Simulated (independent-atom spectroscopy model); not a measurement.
Calculated for a thin film: kinematic factor at the mean atomic weight, Rutherford cross section in the laboratory frame with L'Ecuyer screening, area = atoms × cross section. Energy loss, isotope splitting and nuclear resonances are left out, resolution is ideal, and atoms about as light as the ion give no peak. Conditions: 1.5 MeV ⁴He ions, scattering angle 170°.

Question: Every element of the compound shows at least one peak. Which elements are present, and in what ratio?

| energy (keV) | relative intensity |
| --- | --- |
| 110 | 0.33 |
| 544 | 13.7 |
| 1123 | 100.0 |

In this model the signal per atom, relative to the largest, is 0.00658 for the peak at 110, 0.0915 for the peak at 544, 1.00 for the peak at 1123.

Answer: LiMn₂O₃. Assignments: 110 Li, 544 O, 1123 Mn. Intensity over signal per atom gives Li 0.33/0.00658 ≈ 50, O 13.7/0.0915 ≈ 150, Mn 100.0/1.00 ≈ 100, in the ratio 1 : 3 : 2.
